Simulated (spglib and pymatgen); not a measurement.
```
CELL_PARAMETERS angstrom
     -2.28165     2.28165     5.67754
      2.28165    -2.28165     5.67754
      2.28165     2.28165    -5.67754
ATOMIC_POSITIONS crystal
  Ba 0.00000 0.00000 0.00000
  Al 0.25000 0.75000 0.50000
  Al 0.75000 0.25000 0.50000
  Al 0.38006 0.38006 0.00000
  Al 0.61994 0.61994 0.00000
```

Question: Convert this structure to an XYZ file.

Answer: 
```xyz
5
Lattice="-2.2816 2.2816 5.6775 2.2816 -2.2816 5.6775 2.2816 2.2816 -5.6775" Properties=species:S:1:pos:R:3 pbc="T T T"
Ba     0.0000     0.0000     0.0000
Al     2.2816     0.0000     2.8388
Al     0.0000     2.2816     2.8388
Al     0.0000     0.0000     4.3156
Al     0.0000     0.0000     7.0395
```

Structure: Materials Project mp-1903, relaxed with DFT. Analysis: spglib and pymatgen, 0.01 Å.
